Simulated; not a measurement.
# Formation energy of AcIn in the NaTl-type structure

Computed with an electronic-structure code (plane waves, PAW, 600 eV cutoff): PBEsol, scalar-relativistic, no spin polarisation, 8×8×8 k-mesh, Gaussian smearing of 0.05 eV. The datasets are the program's generated set soft_2.

The cell came from substitution into a structure type; no database entry of this phase was matched, which doesn't show that none exists.

Symmetry: Fd-3m, No. 227, cubic system. Conventional cell: a = 8.035 Å, b = 8.035 Å, c = 8.035 Å, α = 90.00°, β = 90.00°, γ = 90.00°. Ac (site symmetry -43m) is surrounded by 4 In at 3.48 Å and 4 Ac at 3.48 Å. In (site symmetry -43m) is surrounded by 4 Ac at 3.48 Å and 4 In at 3.48 Å. (Shells end 15 % past the nearest neighbour.)

The elements were computed in their standard states with the same datasets, cutoff and functional (metals past bismuth relaxed, though not below 94.5 % of their measured volumes, the rest of the way estimated from pressure and bulk modulus). Absolute energies hang on the potentials; compare differences alone.

Energy of the relaxed cell (4 atoms, smearing extrapolated to zero): -42767.615 eV. Elements, in eV/atom: Ac -15858.377, In -5525.409.

What is the formation energy?

[-42767.615 − (2 × -15858.377 + 2 × -5525.409)] / 4 = -0.01 eV/atom, or -1 kJ per mole of atoms.

The value is for 0 K, without zero-point energy. A negative value shows stability against the elements alone, not against other compounds or structures.

The equation of state has an unusual shape (B0′ outside 2.8 to 7.5), so B0 is less sure. These numbers lack spin–orbit coupling. A displaced or strained copy of the relaxed cell lay 0.6 meV/atom lower, so on this mesh the structure isn't a minimum; in a metal a finer mesh can change so small a difference.

Time and hardware: 6 of the runs behind this (PBEsol single point; inputs of 4 atoms) needed 11 to 39 s of wall time each (median 12 s), on 4 threads (processor not recorded). The program was a development build.
